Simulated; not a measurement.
V₂O₅:
```yaml
crystal:
  lattice:
    - [6.16956, 0.00000, 0.00000]
    - [0.00000, 3.52000, 0.00000]
    - [-0.00150, 0.00000, 6.96644]
  atoms:
    - { symbol: V, position: [0.74080, 0.25000, 0.71858] }
    - { symbol: V, position: [0.25920, 0.75000, 0.28142] }
    - { symbol: V, position: [0.19388, 0.25000, 0.90212] }
    - { symbol: V, position: [0.80612, 0.75000, 0.09788] }
    - { symbol: O, position: [0.74113, 0.75000, 0.80406] }
    - { symbol: O, position: [0.25887, 0.25000, 0.19594] }
    - { symbol: O, position: [0.03853, 0.25000, 0.69844] }
    - { symbol: O, position: [0.96147, 0.75000, 0.30156] }
    - { symbol: O, position: [0.44299, 0.25000, 0.82609] }
    - { symbol: O, position: [0.55701, 0.75000, 0.17391] }
    - { symbol: O, position: [0.14333, 0.75000, 0.96798] }
    - { symbol: O, position: [0.85667, 0.25000, 0.03202] }
    - { symbol: O, position: [0.67584, 0.25000, 0.50244] }
    - { symbol: O, position: [0.32416, 0.75000, 0.49756] }
```

Relaxed with LDA. Special points in fractions of this cell's reciprocal vectors: Γ (0.000, 0.000, 0.000); Z (0.000, 0.500, 0.000); D (0.000, 0.500, 0.500); B (0.000, 0.000, 0.500); A (-0.500, 0.000, 0.500); E (-0.500, 0.500, 0.500); C2 (-0.500, 0.500, 0.000); Y2 (-0.500, 0.000, 0.000).

Problem. List the band energies nearest the valence-band maximum at these points for the unnamed program at the LDA level (PAW).

Solution. In eV from the valence-band maximum; about four levels below and three above (degenerate sets whole), none deeper than 8.9 eV; points with the same levels are listed once.

```csv
k,below,above
Γ,-0.83 -0.61 -0.36 -0.35,1.44 1.54 3.23
Z,-0.42 -0.42 -0.21 -0.21,2.70 2.70 2.93 2.93
D,-0.34 -0.34 -0.13 -0.13,2.69 2.69 2.98 2.98
B,-0.84 -0.50 -0.49 -0.37,1.43 1.58 3.22
A,-0.72 -0.63 -0.41 -0.31,1.88 1.97 2.79
E,-0.94 -0.94 -0.01 -0.01,2.62 2.62 2.99 2.99
C2,-0.77 -0.77 -0.15 -0.15,2.56 2.56 2.92 2.92
Y2,-0.83 -0.77 -0.53 -0.42,1.90 1.91 2.80
```

Space group P2_1/m. The workflow started from a Materials Project entry (that database holds measured and hypothetical structures alike); the Crystallography Open Database copy checked does not list it. COD files the formula under space group No. 31, 59. Its standing as an ambient phase is unchecked. Symmetry was held in the LDA relaxation; phonons show weakly imaginary modes. No spin polarisation was allowed. No Hubbard U is applied. A crystal of weakly bound layers computed without a dispersion correction: the cell and the soft elastic constants depend strongly on that.

Potentials: the earlier of the program's two PAW sets. The files were generated under PBE; for other functionals the program regenerates the frozen cores, and for LDA and PBEsol the local potential too.
